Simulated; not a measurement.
Given:

HfO₂:
```xyz
12
Lattice="5.0474 0.0000 0.0000 0.0000 5.1399 0.0000 -0.8683 0.0000 5.1432" Properties=species:S:1:pos:R:3 pbc="T T T"
Hf     1.2212     0.2198     1.0715
Hf     3.3920     2.7897     1.5001
Hf     2.9579     4.9201     4.0717
Hf     0.7871     2.3502     3.6431
O      0.0745     1.7516     1.7374
O      4.5387     4.3216     0.8342
O      4.1046     3.3883     3.4058
O     -0.3596     0.8183     4.3090
O      1.8346     3.8986     2.4753
O      2.7786     1.3286     0.0963
O      2.3445     1.2413     2.6679
O      1.4005     3.8112     5.0469
```

This is the LDA-relaxed structure. Cartesian axes are those of the cell as given.

All from LDA in a plane-wave PAW code, unless another level is named. Give the static dielectric constant ε0 (ions relaxed, cell fixed).

19.9 (xx), 18.2 (yy), 14.6 (zz).

And the electronic dielectric constant ε∞ (DFPT)?

5.07 (xx), 5.10 (yy), 4.76 (zz).

Predict the Born charges (a third of the trace).

Hf +5.16, O -2.60 to -2.56 e.

Space group P2_1/c. Symmetry was held in the LDA relaxation; of distortions, only those at the zone centre were tested. The run is not spin-polarised. Spin–orbit coupling is left out wherever it is not named.

Potentials: the later of the program's two PAW sets.
